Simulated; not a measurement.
Ga:
```cif
data_Ga2
_chemical_formula_sum 'Ga2'
_space_group_name_H-M_alt 'P6/mmm'
_space_group_IT_number 191
_space_group_name_Hall '-P 6 2'
_cell_length_a 4.35411
_cell_length_b 4.35411
_cell_length_c 2.71277
_cell_angle_alpha 90.000
_cell_angle_beta 90.000
_cell_angle_gamma 120.000
loop_
_atom_site_label
_atom_site_type_symbol
_atom_site_symmetry_multiplicity
_atom_site_Wyckoff_symbol
_atom_site_fract_x
_atom_site_fract_y
_atom_site_fract_z
_atom_site_occupancy
Ga1 Ga 2 c 0.33333 0.66667 0.00000 1
```

Relaxed with PBEsol.

Task: Decompose the optical modes at the zone centre into irreducible representations, and say which are infrared and Raman allowed.

Result: Point group 6/mmm: Γ_opt = B1g + E2g. Infrared: none. Raman: E2g.

Task: Assign frequencies (DFPT, PBEsol (plane waves, PAW)).

Result: B1g 50i, E2g 216 cm⁻¹.

Subscripts of B labels follow the axes of the standard setting.

The cell is a constructed one: a structure type filled with these elements; neither database checked (COD, Materials Project) lists it. It is not the phase usual at ambient conditions (space group No. 64). The PBEsol relaxation kept the symmetry of its start. At this level the phase is dynamically unstable (imaginary phonons). As this level gives no gap, phonon frequencies hold no LO–TO term and depend on the k-mesh and smearing (Fermi–Dirac, 0.1 eV here).

Potentials: the earlier of the program's two PAW sets. The files were generated under PBE; for other functionals the program regenerates the frozen cores, and for LDA and PBEsol the local potential too.
